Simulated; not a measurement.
Input file for the program:

Input:
```yaml
crystal:
  lattice:
    - [0.0, 2.715, 2.715]
    - [2.715, 0.0, 2.715]
    - [2.715, 2.715, 0.0]
  atoms:
    - { symbol: Si, position: [0.5, 0.5, 0.5] }
    - { symbol: Si, position: [0.75, 0.75, 0.75] }
kpoints:
  mp_grid: { grid: [8, 8, 8] }
basis: { xc_grid: 2 }
hamiltonian:
  xc: pbe
  dispersion: d3bj
  pseudopotentials: { kind: paw }
scf:
  occupations: { method: gaussian, width: 0.05 }
relax:
  f_tol: 0.02
  max_steps: 150
  cell: {}
output: { eigenvalues: true }
```

Output (shortened):

```
Pseudopotential: Si, paw, valence charge 4
Functional definition: PBE
Crystal: 2 atoms, lattice volume = 40.026 Å³
Basis set: ecut = 420 eV, 749 PW (Γ), exchange–correlation on 54×54×54 points (8 copies of the dense FFT grid, shifted against one another)
Bands: 8, of which v1, the nominal top of the filled ones, is band 4 counted from 1 (3 counted from 0)
Symmetry: 48 space group operations
Space group: Fd-3m (ITA 227), of the structure as read, at distance tolerance 3.4e-5 Å
k-points: 29 of 512
SCF iter   1: F=—  HF=-1272.239094 eV  |F-HF|=—  |Δ(HF+E_count)|=         —  Δρ=1.09e-3  dr2=2.46e-4  ethr=1.77e-3  ⟨swp⟩=5.9  Hψ=2036  notcnv=0
preconditioner: auto → none
SCF iter   2: F=—  HF=-1272.239462 eV  |F-HF|=—  |Δ(HF+E_count)|=   3.68e-4  Δρ=4.62e-4  dr2=4.27e-5  ethr=3.07e-6  ⟨swp⟩=2.1  Hψ=575  notcnv=0
SCF iter   3: F=—  HF=-1272.239505 eV  |F-HF|=—  |Δ(HF+E_count)|=   4.32e-5  Δρ=8.91e-5  dr2=2.10e-6  ethr=5.34e-7  ⟨swp⟩=2.4  Hψ=354  notcnv=0
SCF iter   4: F=—  HF=-1272.239506 eV  |F-HF|=—  |Δ(HF+E_count)|=   1.00e-6  Δρ=2.47e-5  dr2=1.90e-7  ethr=2.63e-8  ⟨swp⟩=2.0  Hψ=344  notcnv=0
iter 5 did not close the SCF: its close was put off for the readings that it lacked (scf_convergence_deferred on its scf_iter line)
SCF iter   5: F=-1272.239506 eV  HF=-1272.239506 eV  |F-HF|=8.16e-10  |Δ(HF+E_count)|=   2.80e-8  Δρ=2.61e-6  dr2=1.29e-9  ethr=2.38e-9  ⟨swp⟩=2.0  Hψ=348  notcnv=0
SCF iter   6: F=-1272.239506 eV  HF=-1272.239506 eV  |F-HF|=7.73e-12  |Δ(HF+E_count)|=   1.12e-9  Δρ=4.20e-7  dr2=4.53e-11  ethr=1.62e-11  ⟨swp⟩=1.2  Hψ=727  notcnv=0
SCF 1 converged in 6 iterations: F = -1272.239506 eV  dr2 = 4.53e-11
relax step   1: F+E_penalty+E_count = -1272.23950580 eV  Δ(F+E_penalty+E_count) = +0.000e0 eV  max|allowed force component| = 9.252e-18 eV/Å  Δτ_max = 0.0000 Å  P = -0.418 GPa  Ω = 40.026 Å³  (6 SCF iters, dr2 threshold 1.00e-7 eV, accepted)
Crystal: 2 atoms, lattice volume = 39.891 Å³
iter 1 solved again at ethr=2.60e-7 eV; its pass at ethr=3.10e-3 eV (dr2=2.08e-5 eV) is discarded
SCF iter   1: F=—  HF=-1272.239756 eV  |F-HF|=—  |Δ(HF+E_count)|=         —  Δρ=1.96e-4  dr2=2.15e-5  ethr=2.60e-7  ⟨swp⟩=2.1  Hψ=2072  notcnv=0
preconditioner: auto → none
SCF iter   2: F=—  HF=-1272.239749 eV  |F-HF|=—  |Δ(HF+E_count)|=   6.42e-6  Δρ=7.74e-5  dr2=2.99e-6  ethr=2.60e-7  ⟨swp⟩=1.4  Hψ=270  notcnv=0
SCF iter   3: F=-1272.239749 eV  HF=-1272.239749 eV  |F-HF|=1.81e-8  |Δ(HF+E_count)|=   5.61e-7  Δρ=8.81e-6  dr2=2.24e-8  ethr=2.50e-9  ⟨swp⟩=3.1  Hψ=951  notcnv=0
SCF 2 converged in 3 iterations: F = -1272.239749 eV  dr2 = 2.24e-8
relax step   2: F+E_penalty+E_count = -1272.23974865 eV  Δ(F+E_penalty+E_count) = -2.429e-4 eV  max|allowed force component| = 8.095e-17 eV/Å  Δτ_max = 0.0000 Å  P = -0.111 GPa  Ω = 39.891 Å³  energy of the carried Pulay correction = +1.917e-5 eV  (3 SCF …
Crystal: 2 atoms, lattice volume = 39.842 Å³
iter 1 solved again at ethr=3.65e-8 eV; its pass at ethr=3.10e-3 eV (dr2=2.92e-6 eV) is discarded
SCF iter   1: F=—  HF=-1272.239774 eV  |F-HF|=—  |Δ(HF+E_count)|=         —  Δρ=7.40e-5  dr2=3.01e-6  ethr=3.65e-8  ⟨swp⟩=2.1  Hψ=2067  notcnv=0
preconditioner: auto → none
SCF iter   2: F=—  HF=-1272.239772 eV  |F-HF|=—  |Δ(HF+E_count)|=   1.11e-6  Δρ=3.05e-5  dr2=4.53e-7  ethr=3.65e-8  ⟨swp⟩=1.4  Hψ=269  notcnv=0
SCF iter   3: F=-1272.239772 eV  HF=-1272.239772 eV  |F-HF|=4.30e-9  |Δ(HF+E_count)|=   2.96e-8  Δρ=3.84e-6  dr2=4.16e-9  ethr=3.88e-10  ⟨swp⟩=3.0  Hψ=925  notcnv=0
SCF 3 converged in 3 iterations: F = -1272.239772 eV  dr2 = 4.16e-9
relax step   3: F+E_penalty+E_count = -1272.23977247 eV  Δ(F+E_penalty+E_count) = -2.382e-5 eV  max|allowed force component| = 7.170e-17 eV/Å  Δτ_max = 0.0000 Å  P = +0.001 GPa  Ω = 39.842 Å³  energy of the carried Pulay correction = +2.610e-5 eV  (3 SCF …
Crystal: 2 atoms, lattice volume = 39.842 Å³
iter 1 solved again at ethr=9.83e-8 eV; its pass at ethr=3.10e-3 eV (dr2=7.86e-6 eV) is discarded
SCF iter   1: F=—  HF=-1272.239749 eV  |F-HF|=—  |Δ(HF+E_count)|=         —  Δρ=4.72e-6  dr2=4.38e-9  ethr=9.83e-8  ⟨swp⟩=3.0  Hψ=2739  notcnv=0
preconditioner: auto → none
SCF iter   2: F=—  HF=-1272.239747 eV  |F-HF|=—  |Δ(HF+E_count)|=   1.35e-6  Δρ=2.52e-6  dr2=1.31e-9  ethr=5.48e-11  ⟨swp⟩=2.0  Hψ=348  notcnv=0
SCF iter   3: F=—  HF=-1272.239747 eV  |F-HF|=—  |Δ(HF+E_count)|=   3.20e-9  Δρ=3.03e-7  dr2=3.88e-11  ethr=1.63e-11  ⟨swp⟩=2.2  Hψ=340  notcnv=0
SCF iter   4: F=-1272.239747 eV  HF=-1272.239747 eV  |F-HF|=1.14e-12  |Δ(HF+E_count)|=  3.64e-12  Δρ=1.33e-7  dr2=7.37e-12  ethr=1.00e-12  ⟨swp⟩=5.7  Hψ=1040  notcnv=0
SCF 4 converged in 4 iterations: F = -1272.239747 eV  dr2 = 7.37e-12
relax step   4: F+E_penalty+E_count = -1272.23974731 eV  Δ(F+E_penalty+E_count) = +2.516e-5 eV  max|allowed force component| = 1.133e-16 eV/Å  Δτ_max = 0.0000 Å  P =  0.000 GPa  Ω = 39.842 Å³  stress off target by 4.43e-4 GPa  SCF on the basis re-selected at …
basis re-selected at this cell: Δ(F+E_penalty+E_count) = +2.516e-5 eV, ΔP = -0.001 GPa vs the last step
the relaxation is at rest under the 48 symmetry operations that the run kept from its start: a minimum is not shown …
SCF converged after 4 iterations
Stability not checked: this state was not tested for a lower state beside it, because too few of the mixer's solves of this state at the end of the SCF gave a …
Free energy (F): -1272.239747 eV
Harris-Foulkes:  -1272.239747 eV  (|F-HF|=1.14e-12)
Internal energy: -1272.239747 eV  (E = F + TS)
E sigma→0 (E₀):  -1272.239747 eV
Fermi energy:    6.584756 eV
--- Per-component energies (eV) ---
  E_band       = 9.642766
  E_kinetic    = 81.033164
  E_local      = -54.535308  (includes V_loc(G=0)·N_el)
  E_nonlocal   = 52.088799
  E_hartree    = 14.866010
  E_xc         = -110.512080
  E_vxc        = -93.665024  (∫ρ·V_xc dr)
  E_paw        = -1025.636775  (= ΣΔE_a)
  E_vpaw       = -5.010881  (= ΣTr[D̂ρ^β])
  E_aug_tail   = 0.000012  (compensation charges beyond the density's cutoff)
  E_ewald      = -228.911996
  E_disp       = -0.631574  (pairwise vdW)
  E_smearing   =  0.000000  (= −TS)
  E_closure    = 0.000000  (closes the sum)
  Σ components = -1272.239747   (vs F -1272.239747, Δ=0.00e0)
  [band-id]    e_kinetic+e_local+e_nonlocal+2·e_hartree+e_vxc+e_vpaw+e_augmentation_tail = 9.642783   (vs E_band 9.642766, Δ=1.72e-5)
--- Forces (eV/Å), atoms counted from 1 ---
  atom   1  Si     0.00000000     0.00000000     0.00000000
  atom   2  Si     0.00000000     0.00000000     0.00000000
  max |Σ_I F_I| component: 2.78e-17 eV/Å
--- Stress (GPa, compression-positive) ---
       -0.000443       0.000000       0.000000
        0.000000      -0.000443       0.000000
        0.000000       0.000000      -0.000443
  P = ⅓ Tr σ = -0.0004 GPa (-0.004 kbar)
--- Band table (eV; the first three rows and the last of 29) ---
  k-point 0: bands = ["-5.7127", "6.2836", "6.2836", "6.2836", "8.8458", "8.8458", "8.8458", "9.7052"]
  k-point 1: bands = ["-5.5076", "4.6831", "5.9931", "5.9931", "8.7971", "9.2723", "9.2723", "11.0386"]
  k-point 2: bands = ["-4.9093", "2.3474", "5.5205", "5.5205", "8.3272", "9.7905", "9.7905", "13.2421"]
  k-point 28: bands = ["-1.3838", "-1.3838", "2.4108", "2.4108", "10.5503", "10.5503", "11.3009", "11.3009"]
--- Relaxed structure (3 steps of the walk, 3 accepted, 1 SCFs on fresh bases) ---
  F+E_penalty+E_count = -1272.23974731 eV   max|allowed force component| = 1.133e-16 eV/Å   (the final SCF, on the basis selected at the relaxed cell)
  cell:  # Å, volume = 39.8421 Å³
    - [0.0, 2.7108402711106034, 2.7108402711106034]
    - [2.7108402711106034, 0.0, 2.7108402711106034]
    - [2.7108402711106034, 2.7108402711106034, 0.0]
  atoms:
    - { symbol: Si, position: [0.5, 0.5, 0.5] }
    - { symbol: Si, position: [0.75, 0.75, 0.75] }
```

Cost: around 2.9 core-seconds (rough) on shared cores.

Symmetry was held in the PBE+D3(BJ) relaxation.

Potentials: the later of the program's two PAW sets.

The program is a plane-wave DFT code.
